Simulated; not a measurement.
Relaxed hypothetical CrGe (rock salt):

```xyz
2
Lattice="0.0000 2.4667 2.4667 2.4667 0.0000 2.4667 2.4667 2.4667 0.0000" Properties=species:S:1:pos:R:3 pbc="T T T"
Ge     0.0000     0.0000     0.0000
Cr     2.4667     2.4667     2.4667
```

Two-dimensional scan of atom 2 (Cr, nearest neighbour Ge at 2.467 Å; its periodic images, 3.5 Å or more away, move with it): u runs along (0.707, 0.707, 0.000), v along (0.000, 0.000, 1.000) (Cartesian). Cell and other atoms are fixed.

The numbers are results of PBEsol (plane waves to 420 eV, PAW, scalar-relativistic), not measurements. k mesh 13×13×13 (Γ-centred), Fermi-Dirac smearing 0.05 eV. Compression counts positive. With partly filled bands, energies and forces of such displacements shift with the k mesh and the smearing. CrGe was placed on the rocksalt prototype; in this space group it isn't among the measured cells at hand, so it is a hypothetical phase, unless it forms under other conditions. CrGe was relaxed with its symmetry unable to fall. Relaxed CrGe ends ferromagnetic. The magnetic order is the one the run started from; other orders were not tried. The last digit holds for this mesh only.

Changes of P (GPa) from the point u = 0.000 Å, v = 0.000 Å when one coordinate moves alone (two changes are said to add if the coupling is within 5 % of the smaller one, nearly so within 20 %):

| point | change |
|---|---|
| u = 0.000 Å, v = -0.370 Å | 10.66 |
| u = 0.000 Å, v = -0.247 Å | 4.44 |
| u = 0.000 Å, v = -0.123 Å | 1.10 |
| u = -0.370 Å, v = 0.000 Å | 9.44 |
| u = -0.247 Å, v = 0.000 Å | 4.26 |
| u = -0.123 Å, v = 0.000 Å | 1.09 |
| u = 0.123 Å, v = 0.000 Å | 1.09 |
| u = 0.247 Å, v = 0.000 Å | 4.26 |
| u = 0.370 Å, v = 0.000 Å | 9.44 |
| u = 0.000 Å, v = 0.123 Å | 1.10 |
| u = 0.000 Å, v = 0.247 Å | 4.44 |
| u = 0.000 Å, v = 0.370 Å | 10.66 |

Task: What is the change at u = 0.370 Å, v = -0.370 Å, where both move, and how far is it from the sum?

Result: The sum of the single changes is 9.44 + (10.66) = 20.10; the calculation gives 17.60, so the coupling contributes -2.50 (over 20 % of the smaller single change, not additive).

Task: What is the change at u = 0.247 Å, v = 0.247 Å, where both move, and how far is it from the sum?

Result: The sum of the single changes is 4.26 + (4.44) = 8.70; the calculation gives 8.16, so the coupling contributes -0.54 (under 20 % of the smaller single change, nearly additive).

Task: Do the two effects add at u = 0.247 Å, v = -0.370 Å? Give the computed change.

Result: The sum of the single changes is 4.26 + (10.66) = 14.92; the calculation gives 13.71, so the coupling contributes -1.21 (over 20 % of the smaller single change, not additive).

(A displaced cell: forces are minus the slopes of the energy, force constants its curvatures, and phonons follow from these.)
